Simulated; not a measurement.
LaMg₂ (cubic Laves (MgCu2 type), space group No. 227) at seven volumes, DFT-r²SCAN with PAW potentials, scaled uniformly. One row is withheld.

```
V (Å³/atom)  P (GPa)
-----------  -------
25.790          4.10
26.640             ?
27.490          1.19
28.341          0.00
29.191         -1.04
30.041         -1.95
30.891         -2.75
```

Fit the shown pressures and predict the withheld one.

Third-order Birch–Murnaghan: P = (3/2)B₀(x^(7/2) − x^(5/2))[1 + (3/4)(B′ − 4)(x − 1)] with x = (V₀/V)^(2/3). Least squares on the six rows gives V₀ = 28.341 Å³/atom, B₀ = 37.02 GPa, B′ = 3.42. At V = 26.640, x = 1.0421 and P = 2.55 GPa. The run itself gave 2.55 GPa.

Space group Fd-3m (cubic Laves (MgCu2 type)). The workflow started from an entry of the Crystallography Open Database (COD, 295 K). Whether it is the stable phase at ambient conditions was not checked. Symmetry was held in the r²SCAN relaxation; its stability against distortions is not shown here. Spin–orbit coupling is left out wherever it is not named.

Potentials: the later of the program's two PAW sets.
